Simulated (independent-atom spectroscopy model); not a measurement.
Simulated ion backscattering from a thin film (Rutherford cross sections with L'Ecuyer screening, mean atomic weights, no energy loss or resonances); ideal resolution, and atoms about as light as the ion give no peak. Conditions: 2 MeV ⁴He ions, scattering angle 170°.

Problem. Which composition gives this spectrum?

```
energy (keV)  relative intensity
         725                 6.1
        1034                 3.7
        1749               100.0
```

In this model the signal per atom, relative to the largest, is 0.0228 for the peak at 725, 0.0551 for the peak at 1034, 1.00 for the peak at 1749.

A. Mg₂SnO₄
B. Mg₃Sn₂O₇
C. Mg₂Sn₃O₈
D. MgSn₂O₅

Solution. C. Assignments: 725 O, 1034 Mg, 1749 Sn. Intensity over signal per atom gives O 6.1/0.0228 ≈ 270, Mg 3.7/0.0551 ≈ 67, Sn 100.0/1.00 ≈ 100, in the ratio 8 : 2 : 3.
